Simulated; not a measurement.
Polymorphs of AgI, each relaxed with plane-wave PAW LDA:

A: rock salt (Fm-3m)
a = 5.900 Å, b = 5.900 Å, c = 5.900 Å, α = 90.00°, β = 90.00°, γ = 90.00°

```json
[
 {"atom": "Ag", "site": "4a", "symmetry": "m-3m", "x": "0.0000", "y": "0.0000", "z": "0.0000"},
 {"atom": "I", "site": "4b", "symmetry": "m-3m", "x": "0.5000", "y": "0.5000", "z": "0.5000"}
]
```

B: zinc blende (F-43m)
a = b = c = 6.3481 Å, α = β = γ = 90.00°

```csv
atom,site,symmetry,x,y,z
Ag,4a,-43m,0.0000,0.0000,0.0000
I,4d,-43m,0.7500,0.7500,0.7500
```

### Question
Rank these by energy per atom at 0 K (lowest first), as LDA gives it.

### Answer
B (+0 meV/atom), A (+37 meV/atom)

### Question
Give each one's gap.

### Answer
A 0.16 eV; B 1.06 eV.

Not the usual ambient phase: A. All cells were relaxed under the symmetry of their starts (and spin orders); stability against distortions was not tested throughout. Rows with no word on spin ran without spin polarisation. Scalar-relativistic: spin–orbit coupling is off unless named, which matters more the heavier the elements.

Energies hold the estimated change up to a 700 eV cutoff; steps of a few meV lie near the error of the meshes.

Potentials: the earlier of the program's two PAW sets. The files were generated under PBE; for other functionals the program regenerates the frozen cores, and for LDA and PBEsol the local potential too.
